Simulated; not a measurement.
All numbers below come from DFT PBE, scalar-relativistic, plane waves, PAW. Cutoff 420 eV, Γ-centred meshes of about 0.25 Å⁻¹ or finer for metals and 0.3 Å⁻¹ for insulators (2π included), Gaussian smearing. No spin polarisation.

Relaxed structures of ZrH, with energies over the first row. Coordination counts H atoms around Zr (those within 1.25 times the shortest such distance or 1.15 times the sum of covalent radii).

| # | form | sites | V (Å³/atom) | coordination | ΔE (meV/atom) |
| --- | --- | --- | --- | --- | --- |
| 1 | litharge type, P4/nmm | Zr 2c; H 2a | 13.2 | Zr 4 | 0 |
| 2 | I4mm | Zr 2a; H 2a | 12.3 | Zr 5 | 1 |
| 3 | P-3m1 | Zr 2d; H 2d | 13.0 | Zr 4 | 2 |
| 4 | zinc blende type, F-43m | Zr 4c; H 4b | 13.5 | Zr 4 | 14 |
| 5 | rock salt type, Fm-3m | Zr 4b; H 4a | 12.1 | Zr 6 | 27 |

A further structure, relaxed alike:

```xyz
4
Lattice="3.2296 0.0000 0.0000 0.0000 3.2296 0.0000 0.0000 0.0000 5.0248" Properties=species:S:1:pos:R:3 pbc="T T T"
Zr    1.6148    0.0000    0.0000
Zr    0.0000    1.6148    2.5124
H     0.0000    0.0000    1.2562
H     0.0000    0.0000    3.7686
```

Task: Place it among the others.

Result: It is the lowest, 85 meV/atom below row 1, with space group P4_2/mmc (No. 131) and 13.1 Å³/atom; it is of the cooperite type. Counting H atoms around Zr, this cell and row 1 both have Zr 4. Zr has 4 H at 2.05 Å; H is surrounded by 4 Zr at 2.05 Å and 2 H at 2.51 Å.

The k mesh leaves some 4 meV/atom of noise in the energy of each metallic cell. With hydrogen, zero-point motion can shift such differences by 10 meV/atom or more. A magnetic state wasn't ruled out in cells without spin, among them F-43m. With atoms moved at random, row 1, row 2 and the further cell came back. Row 3, row 4 and row 5 had no clear such test and can be saddle points. The further cell has the structure into which a cell as deposited in COD relaxes. Some structure types and database cells were kept out of the candidates from the start, so a known form may be missing.

Wall-clock times, where recorded: PBE single point (6 runs, 2 to 4 atoms), 2.1 to 7.8 s each on one thread; PBE cell relaxation (7 runs, 2 to 4 atoms), 11 to 96 s each on one thread; PBE phonon run, 3.3 min on 3 threads. They ran on Intel Xeon Platinum 8259CL (Skylake/Cascade Lake). Launch command of the longest: `dft run input.yaml --threads 3 --pin off --max-ram 7680MiB --backend cpu --events-out ev --progress --plain --runs-dir out`. Each time covers all that its run computed. The hosts were shared with other jobs. The program was a development build.
